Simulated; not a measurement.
ZnGeP$_{2}$ (chalcopyrite)

```
CELL_PARAMETERS angstrom
     -2.71208     2.71208     5.35482
      2.71208    -2.71208     5.35482
      2.71208     2.71208    -5.35482
ATOMIC_POSITIONS crystal
  Zn 0.75000 0.25000 0.50000
  Zn 0.00000 0.00000 0.00000
  Ge 0.25000 0.75000 0.50000
  Ge 0.50000 0.50000 0.00000
  P  0.12664 0.12500 0.50164
  P  0.62336 0.62500 0.49836
  P  0.37500 0.87336 0.99836
  P  0.87500 0.37664 0.00164
```

Equation-of-state scan: isotropic scaling of the cell above, V₀ being its volume. The atoms relax within the cell's symmetry.

Computed with PBEsol (plane waves to 420 eV, PAW, scalar-relativistic). k mesh 9×9×9 (Γ-centred), Fermi-Dirac smearing 0.05 eV. E stands for the smeared free energy. Relaxed ZnGeP2 has the space group of a phase filed in the COD or a table of measured cells, and wasn't matched to it further. The PAW data are the program's earlier set. ZnGeP2 was relaxed with its symmetry unable to fall. ΔE is measured from the relaxed starting cell.

Problem. What ΔE (kJ/mol of atoms) does the calculation give at V/V₀ = 0.900, 0.925, 0.950, 1.025, 1.050, 1.100?

Solution. 
```csv
V/V₀,ΔE (kJ/mol of atoms)
0.900,6.00
0.925,3.21
0.950,1.36
1.025,0.29
1.050,1.13
1.100,4.13
```

(A scan under strain: stresses follow from slopes of the energy per volume, elastic moduli from its curvatures.)
